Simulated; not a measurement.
A run. Input:

Input:
```yaml
crystal:
  lattice:
    - [-2.1310506014, 2.1310506014, 4.9861047701]
    - [2.1310506014, -2.1310506014, 4.9861047701]
    - [2.1310506014, 2.1310506014, -4.9861047701]
  atoms:
    - { symbol: La, position: [0.9989876448, 0.9989876448, 0.0] }
    - { symbol: Si, position: [0.4180709436, 0.4180709436, 0.0] }
    - { symbol: Si, position: [0.2606569938, 0.7606569938, 0.5] }
    - { symbol: Si, position: [0.7606569938, 0.2606569938, 0.5] }
    - { symbol: Ru, position: [0.6556174242, 0.6556174242, 0.0] }
kpoints:
  mp_grid: { grid: [14, 14, 14] }
  band_path:
    path:
      - [[0.0, 0.0, 0.0], [0.0, 0.0, 0.5], [0.25, 0.25, 0.25], [0.0, 0.5, 0.0], [0.0, 0.0, 0.0], [0.5, 0.5, -0.5], [0.2956672367, 0.7043327633, -0.2956672367]]  # Γ-X-P-N-Γ-M-S
      - [[-0.2956672367, 0.2956672367, 0.2956672367], [0.0, 0.0, 0.0]]  # S_0-Γ
      - [[0.0, 0.0, 0.5], [-0.0913344733, 0.0913344733, 0.5]]  # X-R
      - [[0.5, 0.5, -0.0913344733], [0.5, 0.5, -0.5]]  # G-M
    npoints: 12
hamiltonian:
  xc: r2scan
  pseudopotentials: { kind: paw }
scf:
  n_extra_bands: 10
  convergence: { dr2_threshold: 0.0000000001 }
  occupations: { method: gaussian, width: 0.05 }
checkpoint: { write: metal.run }
output:
  forces: true
  stress: true
  eigenvalues: true
  cutoff_correction: 700 eV
  dos:
    e_range: [-15.0, 12.0]
    de: 0.05
    nscf_kmesh: { grid: [21, 21, 21] }
    projected: { site_lists: { cell: [La, Ru, Si] } }
```

Output (shortened):

```
La: projections on atomic orbitals take those of the free atom [Kr 4d10] 4f0 5s2 5p6 5d1 6s2, of charge +0.00 (hamiltonian.pseudopotentials.projection_atoms) …
Pseudopotential: La, paw, valence charge 11
Pseudopotential: Si, paw, valence charge 4
Pseudopotential: Ru, paw, valence charge 16
Functional definition: r2SCAN
Crystal: 5 atoms, lattice volume = 90.575 Å³
Basis set: ecut = 500 eV, 2307 PW (Γ), exchange–correlation on 180×180×180 points (64 copies of the dense FFT grid, shifted against one another)
Bands: 30, of which v1, the nominal top of the filled ones, is band 20 counted from 1 (19 counted from 0)
Symmetry: 8 space group operations
Space group: I4mm (ITA 107), of the structure as read, at distance tolerance 4.5e-5 Å
k-points: 244 of 2744 (time reversal used)
SCF iter   1: F=—  HF=-14076.154679 eV  |F-HF|=—  |Δ(HF+E_count)|=         —  Δρ=9.15e-3  dr2=1.45e-1  dr2_τ=3.25e-2  ethr=1.77e-3  ⟨swp⟩=5.4  Hψ=33040  notcnv=0  defer=19
preconditioner: auto → Kerker (q_TF=auto, 2.371 Å⁻¹)
SCF iter   2: F=—  HF=-14076.236892 eV  |F-HF|=—  |Δ(HF+E_count)|=   8.22e-2  Δρ=5.56e-3  dr2=2.51e-2  dr2_τ=5.21e-3  ethr=3.71e-4  ⟨swp⟩=3.4  Hψ=15016  notcnv=0  defer=751
SCF iter   3: F=—  HF=-14076.236156 eV  |F-HF|=—  |Δ(HF+E_count)|=   7.35e-4  Δρ=2.65e-3  dr2=1.07e-2  dr2_τ=4.01e-4  ethr=6.43e-5  ⟨swp⟩=2.5  Hψ=11277  notcnv=0  defer=751
SCF iter   4: F=—  HF=-14076.235612 eV  |F-HF|=—  |Δ(HF+E_count)|=   5.44e-4  Δρ=6.42e-4  dr2=3.13e-4  dr2_τ=2.30e-5  ethr=2.73e-5  ⟨swp⟩=2.5  Hψ=12212  notcnv=0  defer=751
SCF iter   5: F=—  HF=-14076.235712 eV  |F-HF|=—  |Δ(HF+E_count)|=   9.98e-5  Δρ=2.21e-4  dr2=9.15e-5  dr2_τ=2.59e-6  ethr=8.03e-7  ⟨swp⟩=2.0  Hψ=12293  notcnv=0  defer=751
SCF iter   6: F=—  HF=-14076.235717 eV  |F-HF|=—  |Δ(HF+E_count)|=   5.36e-6  Δρ=6.64e-5  dr2=6.77e-6  dr2_τ=6.41e-8  ethr=2.35e-7  ⟨swp⟩=2.9  Hψ=10732  notcnv=0  defer=751
SCF iter   7: F=—  HF=-14076.235720 eV  |F-HF|=—  |Δ(HF+E_count)|=   2.15e-6  Δρ=1.09e-5  dr2=1.78e-7  dr2_τ=3.97e-9  ethr=1.74e-8  ⟨swp⟩=2.0  Hψ=10227  notcnv=0  defer=751
SCF iter   8: F=—  HF=-14076.235665 eV  |F-HF|=—  |Δ(HF+E_count)|=   5.47e-5  Δρ=1.99e-6  dr2=4.79e-9  dr2_τ=2.64e-10  ethr=4.55e-10  ⟨swp⟩=2.0  Hψ=10804  notcnv=0  defer=751
SCF iter  10: F=-14076.235665 eV  HF=-14076.235665 eV  |F-HF|=4.18e-11  |Δ(HF+E_count)|=  8.37e-11  Δρ=2.11e-7  dr2=6.93e-11  dr2_τ=4.27e-12  ethr=1.00e-12  ⟨swp⟩=8.8  Hψ=36352  notcnv=0
SCF 1 converged in 10 iterations: F = -14076.235665 eV  dr2 = 6.93e-11
NSCF: frozen V_eff on 112 k-points
NSCF: frozen V_eff on 726 k-points
SCF converged after 10 iterations
Free energy (F): -14076.235665 eV
Harris-Foulkes:  -14076.235665 eV  (|F-HF|=4.18e-11)
Internal energy: -14076.233530 eV  (E = F + TS)
E sigma→0 (E₀):  -14076.234597 eV
Entropy (-TS):   -0.002135 eV (-0.427 meV/atom)
Estimated correction to a cutoff of 700 eV: -0.005322 eV
Fermi energy:    12.686405 eV
--- Per-component energies (eV) ---
  E_band       = -174.979504
  E_kinetic    = 834.788505
  E_local      = -2605.674718  (includes V_loc(G=0)·N_el)
  E_nonlocal   = 510.744373
  E_hartree    = 966.923573
  E_xc         = -474.862696
  E_vxc        = -583.132613  (∫ρ·V_xc dr)
  E_paw        = -10475.068928  (= ΣΔE_a)
  E_vpaw       = -299.164882  (= ΣTr[D̂ρ^β])
  E_aug_tail   = 0.000124  (compensation charges beyond the density's cutoff)
  E_vtau       = 33.612151  (kinetic-family band-sum trace: ∫τ·v_τ [+ j·A + Jᵃ·Aᵃ] dr)
  E_ewald      = -2832.612020
  E_core_change = -0.471742  (= ΣΔE_core)
  E_smearing   = -0.002135  (= −TS)
  E_closure    = 0.000000  (closes the sum)
  Σ components = -14076.235665   (vs F -14076.235665, Δ=0.00e0)
  [band-id]    e_kinetic+e_local+e_nonlocal+2·e_hartree+e_vxc+e_vpaw+e_augmentation_tail+e_vtau = -174.979915   (vs E_band -174.979504, Δ=-4.11e-4)
--- Forces (eV/Å), atoms counted from 1 ---
  atom   1  La     0.00000000     0.00000000    -0.00009269
  atom   2  Si     0.00000000     0.00000000    -0.00103426
  atom   3  Si     0.00000000     0.00000000    -0.00019824
  atom   4  Si     0.00000000     0.00000000    -0.00019824
  atom   5  Ru     0.00000000     0.00000000     0.00152184
  max |Σ_I F_I| component: 1.58e-6 eV/Å
--- Stress (GPa, compression-positive) ---
        0.003670       0.000000       0.000000
        0.000000       0.003670       0.000000
        0.000000       0.000000      -0.002003
  P = ⅓ Tr σ = 0.0018 GPa (0.018 kbar)
--- Band table (eV; the first three rows and the last of 244) ---
  k-point 0: bands = ["-61.5064", "-30.8048", "-30.8048", "-30.8009", "-20.5357", "-4.0763", "-3.8261", "-3.8261", "0.8956", "6.1391", "6.5237", "7.9904", "7.9904", "9.2340", "9.7732", "10.5849", "10.8745", "11.8535", "11.8535", "13.2336", "13.2336", …
  k-point 1: bands = ["-61.5064", "-30.8051", "-30.8050", "-30.8008", "-20.5337", "-4.0719", "-3.8525", "-3.8413", "1.0015", "6.1494", "6.2727", "7.8436", "8.1323", "9.3993", "10.0137", "10.5118", "10.7972", "11.8873", "11.9950", "12.6548", "13.1531", …
  k-point 2: bands = ["-61.5064", "-30.8058", "-30.8057", "-30.8006", "-20.5283", "-4.0615", "-3.9170", "-3.8836", "1.2996", "5.7737", "6.1305", "7.6637", "8.3990", "9.5919", "10.2835", "10.5552", "10.6573", "11.6682", "11.9848", "12.3382", "13.0331", …
  k-point 243: bands = ["-61.5064", "-30.8048", "-30.8048", "-30.8012", "-20.5329", "-4.2509", "-3.8314", "-3.8314", "1.8101", "4.8284", "6.1986", "8.4644", "8.4644", "8.6520", "10.6828", "10.7991", "10.7991", "10.9735", "13.0463", "13.8991", "13.8991", …
```

Cost: roughly 6 core-minutes on shared cores.

The first step of the workflow began from a Materials Project structure, measured or hypothetical; the Crystallography Open Database copy checked does not list it. Whether it is the stable phase at ambient conditions was not checked. The cell was relaxed with r²SCAN under the symmetry of its start; whether a distortion lowers the energy is not shown. The run is not spin-polarised. Scalar-relativistic: spin–orbit coupling is off unless named, which matters more the heavier the elements.

Potentials: the later of the program's two PAW sets.

The program is a plane-wave DFT code.
